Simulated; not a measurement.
# TiGe and its competing phases

Method: DFT PBE, scalar-relativistic, plane waves, PAW. Settings: cutoff 420 eV, Γ-centred meshes spaced at most about 0.3 Å⁻¹, and about 0.25 Å⁻¹ or finer for metals (2π included), Gaussian smearing. No spin polarisation.

Formation energies are uncorrected and refer to the elements' standard structures at the same level.

Temperature and zero-point effects are left out.

The competitors are the elements and 6 reference phases of this chemical system (from databases or known types: Ti3Ge, Ti5Ge3, Ti5Ge4, Ti6Ge5, TiGe, TiGe2), relaxed at the same level; other known phases may be missing.

The candidate was reached from: NiHg type (P4/mmm).

```xyz
2
Lattice="2.8848 0.0000 0.0000 0.0000 2.8848 0.0000 0.0000 0.0000 3.8312" Properties=species:S:1:pos:R:3 pbc="T T T"
Ti    1.4424    1.4424    1.9156
Ge    0.0000    0.0000    0.0000
```

The lowest competing mixture at this composition:

```tsv
phase	space group	source	share of atoms	ΔE_f (eV/atom)
Ti5Ge4	Pnma (No. 62)	Materials Project	0.7500	-0.692
TiGe2	Fddd (No. 70)	COD	0.2500	-0.424
```

Q: What are the hull's energy here, the candidate's formation energy and its margin?

A: The hull lies at -0.625 eV/atom, the weighted sum of the last column. The candidate has -0.426 eV/atom, which is 199 meV/atom above it. The candidate matches no cell in the subsets of the Crystallography Open Database and the Materials Project at hand. It is metastable at best. Shaken at random and relaxed again it fell by 47 meV/atom, so it probably isn't a firm minimum. It has the CuAu (L1_0) type.
